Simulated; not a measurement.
RaF2: one input, then a changed one

The cell is COD entry 1010655, as deposited and not checked against the literature; nothing was relaxed. It is an old determination, and later ones may differ.

First run: DFT, PBE, all-electron LAPW, scalar-relativistic.

Command: `dft run input.yaml --threads 1 --pin off --max-ram 4096MiB --backend cpu --events-out ev --progress --plain --runs-dir out` The run took 1.2 s on 1 thread of AMD EPYC 9R45 96-Core Processor (Zen 5), on a shared host, peak memory 0.31 GiB.

```yaml
crystal:
  lattice:
    - [0.0, 3.184, 3.184]
    - [3.184, 0.0, 3.184]
    - [3.184, 3.184, 0.0]
  atoms:
    - { symbol: Ra, position: [0.0, 0.0, 0.0] }
    - { symbol: F, position: [0.25, 0.25, 0.25] }
    - { symbol: F, position: [0.75, 0.75, 0.75] }
kpoints:
  mp_grid: { grid: [2, 2, 2] }
scf:
  occupations: { method: fermi_dirac, width: 0.03 }
hamiltonian:
  xc: pbe
  pseudopotentials: { kind: all_electron, lapw: { basis_error: 0.0005 } }
output:
  forces: true
  stress: true
  eigenvalues: true
```

Result: converged; pressure 2.27 GPa; gap on the k mesh 6.18 eV; 8 SCF iterations.

No spin–orbit coupling, which matters for the heavy atoms here.

The input is then changed:

```diff
@@ -12,6 +12,7 @@
 scf:
   occupations: { method: fermi_dirac, width: 0.03 }
+  lower_state_search: light
 hamiltonian:
-  xc: pbe
+  xc: revpbe
   pseudopotentials: { kind: all_electron, lapw: { basis_error: 0.0005 } }
 output:
@@ -19,3 +20,5 @@
   stress: true
   eigenvalues: true
+basis:
+  xc_grid: 3
```

(1) Predict the outcome of the changed run.

Results:

(1) It converged; pressure 4.22 GPa; gap on the k mesh 6.45 eV; 8 SCF iterations.
